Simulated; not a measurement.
WO:
```xyz
6
Lattice="4.1003 0.0000 0.0000 0.0000 4.1003 0.0000 0.0000 0.0000 4.1003" Properties=species:S:1:pos:R:3 pbc="T T T"
W      0.0000     2.0502     2.0502
W      2.0502     0.0000     2.0502
W      2.0502     2.0502     0.0000
O      2.0502     0.0000     0.0000
O      0.0000     2.0502     0.0000
O      0.0000     0.0000     2.0502
```

Relaxed with PBEsol. Special points in fractions of this cell's reciprocal vectors: Γ (0.000, 0.000, 0.000); X (0.000, 0.500, 0.000); M (0.500, 0.500, 0.000); R (0.500, 0.500, 0.500).

Problem. List the band energies nearest the Fermi level at these points for PBEsol in a plane-wave PAW code.

Solution. In eV from the Fermi level; about four levels below and three above (degenerate sets whole), none deeper than 8.9 eV; points with the same levels are listed once.

| k | below | above |
|---|---|---|
| Γ | -4.96 -4.96 -4.96 -0.69 -0.69 -0.69 | 0.84 0.84 1.70 |
| X | -1.73 -0.89 -0.52 -0.52 | 1.36 1.48 1.48 |
| M | -3.64 -3.56 -2.77 -2.77 | 0.16 0.16 0.30 |
| R | -3.65 -3.65 -3.65 -0.56 | 1.56 1.78 1.78 1.78 |

Space group Pm-3m. The start of the workflow was typed in or built on a structure type; neither database checked (COD, Materials Project) lists it. Whether it is the stable phase at ambient conditions was not checked. The cell was relaxed with PBEsol under the symmetry of its start; its stability against distortions is not shown here. The workflow began spin-polarised and lost its moments. No Hubbard U is applied. Spin–orbit coupling is left out wherever it is not named.

Potentials: the earlier of the program's two PAW sets. The files were generated under PBE; for other functionals the program regenerates the frozen cores, and for LDA and PBEsol the local potential too.
